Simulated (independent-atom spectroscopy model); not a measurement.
## X-ray reflectivity of In / LiNbO₃ / SrTiO₃

Calculated: specular X-ray reflectivity by Parratt recursion with Névot-Croce roughness and Henke factors; no beam divergence or background; θ is the grazing angle of incidence, not 2θ. Photon energy 8047.8 eV; layers from the top.

```
 layer  density (g/cm³)  thickness (nm)  roughness of its top (nm)
    In             7.16             2.7                        0.9
LiNbO₃             4.45            16.2                       0.11
SrTiO₃             5.12       substrate                       0.65
```

(θ (°), log₁₀ R): (0.100, -0.03), (0.150, -0.04), (0.200, -0.06), (0.250, -0.10), (0.300, -0.26), (0.350, -0.86), (0.400, -1.21), (0.450, -1.58), (0.500, -1.64), (0.550, -1.75), (0.600, -1.99), (0.650, -2.20), (0.700, -2.26), (0.750, -2.34), (0.800, -2.52), (0.850, -2.74), (0.900, -2.87), (0.950, -2.93), (1.000, -3.06), (1.050, -3.28), (1.100, -3.51), (1.150, -3.63), (1.200, -3.71), (1.250, -3.87), (1.300, -4.14), (1.350, -4.43), (1.400, -4.58), (1.450, -4.64), (1.500, -4.75), (1.550, -4.94), (1.600, -5.16), (1.650, -5.28), (1.700, -5.21), (1.750, -5.11), (1.800, -5.08), (1.850, -5.14), (1.900, -5.21), (1.950, -5.22), (2.000, -5.19), (2.050, -5.17), (2.100, -5.22), (2.150, -5.29), (2.200, -5.34), (2.250, -5.36), (2.300, -5.37), (2.350, -5.41), (2.400, -5.47), (2.450, -5.53), (2.500, -5.57), (2.550, -5.59), (2.600, -5.62), (2.650, -5.67), (2.700, -5.72), (2.750, -5.76), (2.800, -5.79), (2.850, -5.81), (2.900, -5.85), (2.950, -5.89), (3.000, -5.93), (3.050, -5.96)

The reflectivity stays below one half from 0.35° on. Away from its ends the grid shows 2 minima deeper than 0.02 in log₁₀ R, and log₁₀ R is -6.0 at 3.05°.
